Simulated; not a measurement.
Data:

BN:
```yaml
crystal:
  lattice:
    - [2.50564, 0.00000, 0.00000]
    - [-1.25282, 2.16995, 0.00000]
    - [0.00000, 0.00000, 6.65743]
  atoms:
    - { symbol: B, position: [0.00000, 0.00000, 0.75000] }
    - { symbol: B, position: [0.00000, 0.00000, 0.25000] }
    - { symbol: N, position: [0.66667, 0.33333, 0.25000] }
    - { symbol: N, position: [0.33333, 0.66667, 0.75000] }
```

This is the PBE+D3(BJ)-relaxed structure. Cartesian axes are those of the cell as given.

Task: All from plane-wave PAW PBE+D3(BJ), unless another level is named. Give the formation energy from the elements (no fitted shifts).

Result: -1.24 eV/atom.

Task: Predict the electron effective mass.

Result: 0.48, 0.48, 0.79 mₑ (principal values).

Task: What about the conduction-band minimum?

Result: at K (2 equivalent valleys).

Task: Predict the valence-band maximum.

Result: off the standard path, at k = (0.312, 0.333, 0.000).

Space group P6_3/mmc. The start of the workflow was typed in or built on a structure type. Its sites differ from those of the usual phase in this space group: another stacking or structure type. The cell was relaxed with PBE+D3(BJ) under the symmetry of its start; whether a distortion lowers the energy is not shown. The volume moved by 54 % from the start of the relaxation. The references are the lowest solids computed at this level, not always the standard phases (solids in place of the gases).

Potentials: the later of the program's two PAW sets.

Edges and masses are those of Kohn–Sham bands, whose gap is no quasiparticle gap.
